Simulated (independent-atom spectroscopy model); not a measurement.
Simulated without chemical shifts from Dirac-Slater cross sections, dipole angular factors and TPP-2M paths; analyser transmission is flat. The TPP-2M gap parameter is set to 0, which shortens the paths if the solid is an insulator. At this photon energy non-dipole terms are ignored and TPP-2M is extrapolated. Listed are full shells bound by more than 14 eV, with kinetic energy above 150 eV and area above 1 % of the strongest (a doublet is listed only if both partners pass the cuts on binding and kinetic energy, and then whole if its stronger partner passes 1 %); Auger lines and the 2s levels of N, O and F are left out, and shallow levels are bands in real solids. Conditions: photon energy 5414.7 eV, 54.7° between source and analyser; density 7.828 g/cm³.

Question: Every element of the compound shows at least one peak. Which elements are present, and in what ratio?

```
binding energy (eV)  relative intensity
               22.6                 3.7
               28.7                 2.2
               45.6                 2.5
               66.2                 6.9
               68.0                 3.7
              110.8                10.7
              150.5                31.0
              188.0                 1.6
              284.1                27.3
              284.2                 1.8
              322.4                15.2
              396.0                13.9
              852.7                48.8
              870.0                26.1
             1008.6                62.7
             1241.1                83.7
             1276.9                60.7
             1611.0               100.0
             1768.0                52.6
             1968.0                40.1
```

In this model the signal per atom, relative to the largest, is 1.00 for the peak at 1611.0, 0.313 for the peak at 1008.6, 0.00803 for the peak at 188.0, 0.0176 for the peak at 284.2.

Answer: TbNi₂B₂C. Assignments: 22.6 Tb 5p3/2, 28.7 Tb 5p1/2, 45.6 Tb 5s, 66.2 Ni 3p3/2, 68.0 Ni 3p1/2, 110.8 Ni 3s, 150.5 Tb 4d, 188.0 B 1s, 284.1 Tb 4p3/2, 284.2 C 1s, 322.4 Tb 4p1/2, 396.0 Tb 4s, 852.7 Ni 2p3/2, 870.0 Ni 2p1/2, 1008.6 Ni 2s, 1241.1 Tb 3d5/2, 1276.9 Tb 3d3/2, 1611.0 Tb 3p3/2, 1768.0 Tb 3p1/2, 1968.0 Tb 3s. Intensity over signal per atom gives Tb 100.0/1.00 ≈ 100, Ni 62.7/0.313 ≈ 200, B 1.6/0.00803 ≈ 200, C 1.8/0.0176 ≈ 100, in the ratio 1 : 2 : 2 : 1.
